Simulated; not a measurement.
C3H:
```yaml
crystal:
  lattice:
    - [2.51585, 0.00000, 0.00000]
    - [-1.25792, 2.17879, 0.00000]
    - [0.00000, 0.00000, 40.00000]
  atoms:
    - { symbol: C, position: [0.00000, 0.00000, 0.44278] }
    - { symbol: C, position: [0.33333, 0.66667, 0.45494] }
    - { symbol: C, position: [0.33333, 0.66667, 0.49361] }
    - { symbol: C, position: [0.66667, 0.33333, 0.50639] }
    - { symbol: C, position: [0.66667, 0.33333, 0.54506] }
    - { symbol: C, position: [0.00000, 0.00000, 0.55722] }
    - { symbol: H, position: [0.00000, 0.00000, 0.41522] }
    - { symbol: H, position: [0.00000, 0.00000, 0.58478] }
```
The layer is periodic in x and y and isolated along z.

Relaxed with r²SCAN+D4. Independent particles, no excitons; A = (ω/c) L ε₂ for a thin sheet at normal incidence, 0.1 eV broadening.

**Question.** Tabulate the absorbance from DFT-r²SCAN+D4 with PAW potentials.

**Answer.** 

```
E (eV)  A xx (%)
------  --------
0.2          0.0
0.4          0.0
0.6          0.0
0.8          0.0
1.0          0.0
1.2          0.0
1.4          0.0
1.6          0.0
1.8          0.0
2.0          0.0
2.2          0.0
2.4          0.0
2.6          0.0
2.8          0.0
3.0          0.0
3.2          0.0
3.4          0.1
3.6          0.1
3.8          0.1
4.0          0.1
4.2          0.1
4.4          0.1
4.6          0.1
4.8          0.1
5.0          0.2
5.2          0.4
5.4          0.6
5.6          0.8
5.8          1.0
6.0          1.2
6.2          1.5
6.4          1.6
6.6          1.8
6.8          2.0
7.0          2.1
7.2          2.9
7.4          9.6
7.6          9.1
7.8          8.4
8.0          8.1
```

Space group P-3m1 (diamond (111) sheet of 3 bilayers). The layer was typed in or built on a layer type; whether it exists free-standing was not checked. The r²SCAN+D4 relaxation kept the symmetry of its start; whether a distortion lowers the energy is not shown.

Potentials: the later of the program's two PAW sets.
